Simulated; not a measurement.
K₂SbH₅O₆: Electric field gradients

The cell is a computed structure from the Materials Project (it need not be an observed phase), atoms as given.

```cif
data_K2SbH5O6
_symmetry_space_group_name_H-M 'P-1'
_symmetry_Int_Tables_number 2
_cell_length_a 5.3786
_cell_length_b 6.6846
_cell_length_c 9.2445
_cell_angle_alpha 83.869
_cell_angle_beta 75.994
_cell_angle_gamma 84.659
loop_
_atom_site_label
_atom_site_type_symbol
_atom_site_symmetry_multiplicity
_atom_site_Wyckoff_symbol
_atom_site_fract_x
_atom_site_fract_y
_atom_site_fract_z
K1 K 2 i 0.7721 0.1956 0.9324
K3 K 2 i 0.6726 0.7268 0.4245
Sb Sb 2 i 0.9586 0.7351 0.7266
H7 H 2 i 0.3537 0.9243 0.7356
H9 H 2 i 0.7915 0.4409 0.6233
H11 H 2 i 0.3654 0.5378 0.7857
H13 H 2 i 0.7900 0.6569 0.0062
H15 H 2 i 0.7849 0.0640 0.5927
O17 O 2 i 0.1560 0.7123 0.5226
O19 O 2 i 0.7348 0.7620 0.9344
O21 O 2 i 0.1653 0.9515 0.7724
O23 O 2 i 0.7208 0.5172 0.7144
O25 O 2 i 0.7023 0.9557 0.6694
O27 O 2 i 0.1796 0.5156 0.8238
```

One atom of each set is listed.

The numbers come from a DFT calculation (PBE, plane waves and PAW, scalar-relativistic, 420 eV cutoff, Γ-centred 5×4×3 k-points, Fermi–Dirac smearing 0.02 eV).

Conventions: |V_zz| ≥ |V_yy| ≥ |V_xx|, η = (V_xx − V_yy)/V_zz, C_Q = eQV_zz/h.

K-41: I = 3/2, Q = 73.40 mb; ¹²³Sb: I = 7/2, Q = -692.0 mb; ²H: I = 1, Q = 2.858 mb; ¹⁷O: I = 5/2, Q = -25.58 mb. Q values from Pyykkö, Mol. Phys. 116, 1328 (2018).

| site | atoms | first shell | V_zz (10²¹ V/m²) | η | C_Q (MHz) |
| --- | --- | --- | --- | --- | --- |
| K1 | 2 | 9 O at 2.71–3.23 Å | 1.31 | 0.32 | 2.32 |
| K3 | 2 | 10 O at 2.71–3.52 Å; also 2 Sb at 3.51–3.72 Å, 2 K at 3.67–3.90 Å, 2 O at 4.01 Å | -0.78 | 0.30 | -1.38 |
| Sb | 2 | 6 O at 1.94–2.07 Å | -11.69 | 0.19 | 196 |
| H7 | 2 | 1 O at 0.99 Å; also 1 O at 1.85 Å | 3.25 | 0.06 | 0.225 |
| H9 | 2 | 1 O at 1.01 Å; also 1 O at 1.73 Å | 2.72 | 0.07 | 0.188 |
| H11 | 2 | 1 O at 0.99 Å; also 1 O at 1.86 Å | 3.19 | 0.07 | 0.221 |
| H13 | 2 | 1 O at 0.99 Å; also 1 O at 1.88 Å | 3.40 | 0.07 | 0.235 |
| H15 | 2 | 1 O at 1.01 Å; also 1 O at 1.75 Å | 2.62 | 0.10 | 0.181 |
| O17 | 2 | 1 Sb at 1.94 Å; also 2 H at 1.73–1.75 Å, 3 K at 2.71–3.02 Å | 11.44 | 0.19 | -7.08 |
| O19 | 2 | 1 H at 0.99 Å, 1 Sb at 2.02 Å, angle 110°; also 3 K at 2.71–3.23 Å | -11.62 | 0.91 | 7.19 |
| O21 | 2 | 1 H at 0.99 Å, 1 Sb at 2.04 Å, angle 113°; also 3 K at 2.73–2.89 Å | 11.01 | 0.99 | -6.81 |
| O23 | 2 | 1 H at 1.01 Å, 1 Sb at 2.05 Å; also 1 H at 1.86 Å, 3 K at 2.83–3.35 Å | -10.31 | 0.92 | 6.37 |
| O25 | 2 | 1 H at 1.01 Å, 1 Sb at 2.04 Å; also 1 H at 1.85 Å, 3 K at 2.91–3.16 Å | -10.62 | 0.92 | 6.57 |
| O27 | 2 | 1 H at 0.99 Å, 1 Sb at 2.07 Å; also 1 H at 1.88 Å, 3 K at 2.86–3.19 Å | -11.00 | 0.89 | 6.80 |

At H7, H9, H11, H13 and H15 V_zz points along its bond to O (within 2°) in each case. At Sb V_zz points along its shortest bond, to O (within 6°). At O17 V_zz points along its bond to Sb (within 3°).

Without spin–orbit coupling (the program notes it for Sb) the gradients can shift by some per cent, and by up to a factor of two, as the program warns. With these PAW files V_zz is typically within 2 to 3 % of all-electron values, but misses above 10 % occur on Sb. Where η is near 1 the sign of V_zz means little.

Hardware: 1 thread of Arm Neoverse V2 (aarch64; 8 cores open to the job, memory cap 2.5 GiB, no GPU), a shared host with a load of 0.5 a core. Wall time 93 s, CPU time 93 s, peak memory 1 GiB.
